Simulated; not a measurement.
PtS in space group P4_2/mmc (No. 131; Pt on 2c, S on 2e), PBEsol in a plane-wave PAW code. The conduction-band minimum lies at M, with 1 equivalent valley. Second derivatives d²E/dk² of the lowest band at one valley (eV·Å²), along Cartesian directions:

```csv
direction,d²E/dk²
[100],5.639
[010],5.639
[001],9.328
[110],5.638
[101],7.485
[011],7.485
```

### Question
Find the principal effective masses, the density-of-states mass and the conductivity mass.

### Answer
Off-diagonal terms follow from H_xy = H[110] − (H_xx + H_yy)/2, and m*/mₑ = 7.620 eV·Å² over each eigenvalue: 0.82, 1.4, 1.4. One valley's DOS mass (m₁m₂m₃)^(1/3) = 1.1, conductivity mass 3/(Σ 1/mᵢ) = 1.1 mₑ.

### Question
What effective density of states Nc follows at 300 K for parabolic valleys?

### Answer
Nc = 2.509e19 × 1 × (1.1)^(3/2) ≈ 2.9e19 cm⁻³.

The first step of the workflow began from a Materials Project structure, measured or hypothetical; the Crystallography Open Database files this formula in space group No. 131, but the cells were not matched. Whether it is the stable phase at ambient conditions was not checked. Symmetry was held in the PBEsol relaxation; whether a distortion lowers the energy is not shown. No spin polarisation was allowed. Spin–orbit coupling is left out wherever it is not named.

Potentials: the later of the program's two PAW sets.

Edges and masses are those of Kohn–Sham bands, whose gap is no quasiparticle gap.
